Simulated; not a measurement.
MnCuAs: reading a single point

```
CELL_PARAMETERS angstrom
3.90888 0.00000 0.00000
0.00000 3.90888 0.00000
0.00000 0.00000 6.15591
ATOMIC_POSITIONS crystal
Cu 0.00000 0.00000 0.00000
Cu 0.50000 0.50000 0.00000
As 0.50000 0.00000 0.66500
As 0.00000 0.50000 0.33500
Mn 0.50000 0.00000 0.25000
Mn 0.00000 0.50000 0.75000
```

Single point with PBE, non-collinear spin. Cutoff 420 eV, PAW datasets, 5×5×3 Γ-centred k mesh, fermi-dirac filling (width 0.0857 eV).

Magnetic state (reached from a saved solution, and it need not be the lowest): Mn5 along (-0.44, 0.73, -0.53), Mn6 along (-0.44, 0.73, -0.52).

(1) Which element gives electrons and which takes them?

(2) Is it stable against the elements?

(3) What does the stress say?

(4) Metal or insulator?

Origin: a known structure type with other elements, at an estimated volume, so it need not be a known compound. Caveats: the k mesh is coarse if the cell is a metal.

Answers

(1) Bader charges in e: Mn +0.62, Cu -0.13, As -0.48. In the mean Mn gives up most and As takes most.

(2) 0.21 eV an atom against the elements' usual phases (free molecules for gases, crystals otherwise, with no correction for O₂ or N₂), so at this geometry it isn't bound against them. Relaxing would lower it.

(3) The pressure is -1.5 GPa (compression positive), so with the atoms held at these fractions the cell would first shrink; the forces are large, so a full relaxation may end otherwise. The principal stresses -3.2, -3.2, 1.7 GPa differ, so its shape would change too.

(4) It is a metal, with about 3.9 states/eV a cell as the mean within 0.25 eV of the Fermi level, mostly Mn d (50 %) and As p (26 %).

Timing: the run behind this (6 atoms in its input) took 79 s (wall time) on 2 threads (processor not recorded). The program was a development build.
